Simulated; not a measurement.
CeCu₂SiGe:
```yaml
crystal:
  lattice:
    - [-2.05200, 2.05200, 4.94617]
    - [2.05200, -2.05200, 4.94617]
    - [2.05200, 2.05200, -4.94617]
  atoms:
    - { symbol: Ce, position: [0.00154, 0.00154, 0.00000] }
    - { symbol: Si, position: [0.62546, 0.62546, 0.00000] }
    - { symbol: Cu, position: [0.74580, 0.24580, 0.50000] }
    - { symbol: Cu, position: [0.24580, 0.74580, 0.50000] }
    - { symbol: Ge, position: [0.38140, 0.38140, 0.00000] }
```

Relaxed with r²SCAN. Special points in fractions of this cell's reciprocal vectors: Γ (0.000, 0.000, 0.000); X (0.000, 0.000, 0.500); P (0.250, 0.250, 0.250); N (0.000, 0.500, 0.000); M (0.500, 0.500, -0.500); S (0.293, 0.707, -0.293); S0 (-0.293, 0.293, 0.293); R (-0.086, 0.086, 0.500); G (0.500, 0.500, -0.086).

Task: List the band energies nearest the Fermi level at these points for r²SCAN (plane waves, PAW).

Result: In eV from the Fermi level; about four levels below and three above (degenerate sets whole), none deeper than 8.9 eV; points with the same levels are listed once.

```json
[
 {"k": "Γ", "below": "-1.07 -0.31 -0.31 -0.02", "above": "0.30 0.32 0.42 0.42"},
 {"k": "X", "below": "-2.43 -2.41 -2.37 -1.92", "above": "0.17 0.21 0.28"},
 {"k": "P", "below": "-2.43 -2.43 -2.12 -2.12", "above": "0.16 0.25 0.25"},
 {"k": "N", "below": "-2.87 -1.59 -0.49 -0.08", "above": "0.24 0.28 0.35"},
 {"k": "M", "below": "-1.98 -1.98 -0.84 -0.32", "above": "0.05 0.05 0.21 0.21"},
 {"k": "S", "below": "-3.56 -1.61 -1.53 -1.36", "above": "0.05 0.16 0.24"},
 {"k": "R", "below": "-2.38 -2.18 -2.13 -2.08", "above": "0.16 0.21 0.28"}
]
```

Space group I4mm. The first step of the workflow began from a Materials Project structure, measured or hypothetical; the Crystallography Open Database copy checked does not list it. Whether it is the stable phase at ambient conditions was not checked. Symmetry was held in the r²SCAN relaxation; whether a distortion lowers the energy is not shown. No spin polarisation was allowed. The 4f shell is in the valence. No Hubbard U is applied. Scalar-relativistic: spin–orbit coupling is off unless named, which matters more the heavier the elements.

Potentials: the later of the program's two PAW sets.
